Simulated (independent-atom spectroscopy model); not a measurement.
AlCu₄: X-ray fluorescence

Material: AlCu₄, density 7.672 g/cm³ (from a DFT-relaxed cell). Calculated with the Sherman equation for a thick sample under monochromatic light: primary fluorescence only, ideal detector. Only a fixed set of main lines is modelled (Kα, Kβ; from Sc Lℓ, Lη, Lα, Lβ1-4,6,15, Lγ1-3; from Gd Mα and Mβ, which are rough), and Siegbahn partners within 80 eV are merged at their weighted mean. Lines under 1 keV or 0.3 % are left out.

Conditions: 17.479 keV photons, incidence 45°, take-off 45° from the surface.

```csv
energy (keV),assignment,relative intensity,depth (μm)
8.041,"Cu Kα1,2",100.0,9.6
8.905,"Cu Kβ1,3",15.4,11
```

The depth is the 1/e sampling depth of each line in this geometry.

No peak is listed for Al: its lines are not excited, lie outside the range or fall under the cut.
